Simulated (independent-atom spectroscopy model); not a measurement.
## Ion backscattering of K₃CaPCO₇

Material: K₃CaPCO₇, density 2.497 g/cm³ (from a DFT-relaxed cell). Simulated ion backscattering from a thin film (Rutherford cross sections with L'Ecuyer screening, mean atomic weights, no energy loss or resonances); ideal resolution, and atoms about as light as the ion give no peak.

Input settings:

```yaml
task: "rbs"
elements: ["K", "Ca", "P", "C", "O"]
counts: [3, 1, 1, 1, 7]
density: 2.497   # g/cm^3
ion: "H"
ion_energy: 0.3   # MeV
scattering_angle: 160   # deg
```

Conditions: 0.3 MeV ¹H ions, scattering angle 160°.

```
energy (keV)  assignment  relative intensity  kinematic factor  cross section (b/sr)
       216.5           C                 3.3            0.7217                 0.543
       234.9           O                41.3            0.7830                 0.970
       264.4           P                20.8            0.8814                  3.42
       271.5           K               100.0            0.9049                  5.47
       272.1          Ca                36.9            0.9071                  6.06
```

Question: How do the shares of the listed intensity compare with the atomic fractions?

Answer: K: 49.4 % of the intensity, 23.1 % of the atoms; O: 20.4 % of the intensity, 53.8 % of the atoms; Ca: 18.2 % of the intensity, 7.7 % of the atoms; P: 10.3 % of the intensity, 7.7 % of the atoms; C: 1.6 % of the intensity, 7.7 % of the atoms. The Rutherford cross section grows roughly as Z².
